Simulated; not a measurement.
TiSi (CsCl type) was relaxed and computed twice (plane waves, PAW), once with PBE and once with PBEsol.

```
                                                        run 1                                                                      run 2
--------------------  ---------------------------------------  -------------------------------------------------------------------------
cell                  a = b = c = 3.078 Å, α = β = γ = 90.00°  a = 3.113 Å, b = 3.113 Å, c = 3.113 Å, α = 90.00°, β = 90.00°, γ = 90.00°
ΔH_f (eV/atom)                                          -0.35                                                                      -0.27
B₀ by P(V) fit (GPa)                                      137                                                                        126
```

### Question
Which run used which functional?

### Answer
Run 1 is PBEsol, run 2 is PBE.

Constructed cells (a structure type filled with these elements, in neither database checked): TiSi, CsCl type. Unstable at this level: TiSi, CsCl type with PBEsol. All cells were relaxed under the symmetry of their starts (and spin orders); stability against distortions was not tested throughout. Named crystals with no word on spin ran without spin polarisation.

Potentials: the earlier of the program's two PAW sets. The files were generated under PBE; for other functionals the program regenerates the frozen cores, and for LDA and PBEsol the local potential too.

The program is a plane-wave DFT code.

Formation energies count from the lowest solids of the elements computed at the same level, not from gases.
